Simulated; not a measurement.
Consider the following.

Zr3N4:
Space group I-43d (No. 220); a = b = c = 6.7762 Å, α = β = γ = 90.00°

```json
[
 {"atom": "N", "site": "16c", "symmetry": ".3.", "x": "0.0647", "y": "0.0647", "z": "0.0647"},
 {"atom": "Zr", "site": "12a", "symmetry": "-4..", "x": "0.0000", "y": "0.2500", "z": "0.3750"}
]
```
(The calculation used a cell of 14 atoms; values per cell refer to that cell.)

This is the r²SCAN-relaxed structure.

Question: All from r²SCAN in a plane-wave PAW code, unless another level is named. Give the gap with spin–orbit coupling.

Answer: 0.98 eV.

Question: And the HSE06 gap on the r²SCAN cell?

Answer: 1.56 eV.

Question: What about the electron effective mass, band 2 of 2 at the edge?

Answer: 0.35 along [100], 0.37 along [110], 0.40 along [111] (mₑ).

Question: Predict the hole effective mass with spin–orbit coupling, band 2 of 2 at the edge.

Answer: 0.34 along [100], 0.39 along [110], 0.41 along [111] (mₑ).

Question: What about the weight of the valence-edge state by species (Voronoi cells)?

Answer: N 94 %, Zr 6 %.

Question: Predict the valence-band maximum.

Answer: at Γ.

Symmetry was held in the r²SCAN relaxation; of distortions, only those at the zone centre were tested. No spin polarisation was allowed. Scalar-relativistic: spin–orbit coupling is off unless named, which matters more the heavier the elements.

Potentials: the later of the program's two PAW sets.
